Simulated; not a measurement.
Starting cell, TaC (rock salt):

```yaml
crystal:
  lattice:
    - [0.00000, 4.46231, 4.46231]
    - [2.23115, 0.00000, 2.23115]
    - [2.23115, 2.23115, 0.00000]
  atoms:
    - { symbol: C, position: [0.00000, 0.00000, 0.00000] }
    - { symbol: C, position: [0.50000, 0.00000, 0.00000] }
    - { symbol: Ta, position: [0.25000, 0.50000, 0.50000] }
    - { symbol: Ta, position: [0.75000, 0.50000, 0.50000] }
```

In this cell atom 3 (Ta, nearest neighbour C at 2.231 Å; its periodic images, 3.2 Å or more away, move with it) is moved by s towards the nearest neighbour, unit vector (-1.000, 0.000, 0.000); all other atoms and the cell stay fixed.

Method: r2SCAN (plane waves to 500 eV, PAW, scalar-relativistic). k mesh 7×14×14 (Γ-centred), Fermi-Dirac smearing 0.05 eV. With partly filled bands, energies and forces of such displacements shift with the k mesh and the smearing. F⊥ is the part of the force across the line. Spin-orbit coupling is left out, though Ta is heavy. TaC is run without spin polarisation. TaC was relaxed with its symmetry unable to fall.

```csv
s (Å),|F⊥| (eV/Å)
-0.220,___
-0.176,0.432
-0.132,0.246
-0.088,0.119
-0.044,___
0.000,0.000
0.044,___
0.088,0.119
0.132,0.246
0.176,0.432
0.220,___
```

Question: Complete the blanks.

Answer: 
- -0.220, |F⊥| (eV/Å): 0.654
- -0.044, |F⊥| (eV/Å): 0.056
- 0.044, |F⊥| (eV/Å): 0.056
- 0.220, |F⊥| (eV/Å): 0.654

(For displaced atoms, the force is minus the slope of the energy, and its curvature is a force constant, which sets phonon frequencies.)
